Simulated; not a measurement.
According to PBE (plane waves, PAW), NbRu in the L1₀ or tetragonal B2 structure (P4/mmm) relaxes to a = 3.058 Å, c = 3.418 Å. Against the elements it lies at -0.19 eV/atom, with no fitted shifts.

Electronic character: metallic (no gap). Gap from PBE with spin–orbit coupling: none (metallic).

The bulk modulus is 234 GPa. The relaxed-ion elastic constants in GPa are C11 = 316, C12 = 192, C13 = 196, C33 = 310, C44 = 50.7, C66 = 54.9. The elastic constants imply a Debye temperature near 312 K. The highest mode at Γ lies at 148 cm^-1. Bader charges are Nb +1.03, Ru -1.03 e.

The workflow started from a Materials Project entry (that database holds measured and hypothetical structures alike); the Crystallography Open Database files this formula in space group No. 123, but the cells were not matched. Whether it is the stable phase at ambient conditions was not checked. The PBE relaxation kept the symmetry of its start; of distortions, only those at the zone centre were tested. The run is not spin-polarised. As this level gives no gap, shear constants depend on the k-mesh and smearing (Fermi–Dirac, 0.1 eV here). As this level gives no gap, phonon frequencies hold no LO–TO term and depend on the k-mesh and smearing (Fermi–Dirac, 0.1 eV here). Axis ratios of metals converge slowly with the k-mesh, so a and c are less sure than the volume. The references are the lowest solids computed at this level, not always the standard phases. Scalar-relativistic: spin–orbit coupling is off unless named, which matters more the heavier the elements.

Potentials: the later of the program's two PAW sets.
